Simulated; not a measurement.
FGe$_{2}$:
```yaml
crystal:
  lattice:
    - [4.06178, 0.00000, 0.00000]
    - [-2.03089, 3.51761, 0.00000]
    - [0.00000, 0.00000, 41.00000]
  atoms:
    - { symbol: Ge, position: [0.66667, 0.33333, 0.45242] }
    - { symbol: Ge, position: [0.00000, 0.00000, 0.47013] }
    - { symbol: Ge, position: [0.00000, 0.00000, 0.52987] }
    - { symbol: Ge, position: [0.33333, 0.66667, 0.54758] }
    - { symbol: F, position: [0.66667, 0.33333, 0.41009] }
    - { symbol: F, position: [0.33333, 0.66667, 0.58991] }
```
The layer is periodic in x and y and isolated along z.

In-plane strain on the r²SCAN+D4-relaxed layer, atoms relaxed; DFT-r²SCAN+D4 with PAW potentials. Strained cells keep their symmetry and size, so buckling under compression is not allowed; words on stability below refer to the unstrained layer.

| strain x / y (%) | ΔE (meV/atom) | tension xx (N/m) | tension yy (N/m) | thickness (Å) |
|---|---|---|---|---|
| -4 / -4 | [?] | [?] | [?] | [?] |
| -2 / -2 | 7.3 | -2.58 | -2.58 | 7.42 |
| -1 / 0 | 0.7 | -0.98 | -0.23 | 7.38 |
| 0 / 0 | 0.0 | 0.00 | 0.00 | 7.37 |
| 1 / 0 | 0.7 | 0.91 | 0.21 | 7.36 |
| 2 / 2 | 6.5 | 2.08 | 2.08 | 7.34 |
| 4 / 4 | [?] | [?] | [?] | [?] |

Q: Fill in the missing entries.

A: 
- 4 / 4, ΔE (meV/atom): 24.2
- 4 / 4, tension xx (N/m): 3.60
- 4 / 4, tension yy (N/m): 3.60
- 4 / 4, thickness (Å): 7.30
- -4 / -4, ΔE (meV/atom): 30.9
- -4 / -4, tension xx (N/m): -5.70
- -4 / -4, tension yy (N/m): -5.70
- -4 / -4, thickness (Å): 7.47

Space group P-3m1 (diamond (111) sheet of 2 bilayers). The layer was typed in or built on a layer type; whether it exists free-standing was not checked. Symmetry was held in the r²SCAN+D4 relaxation; whether a distortion lowers the energy is not shown.

Potentials: the later of the program's two PAW sets.
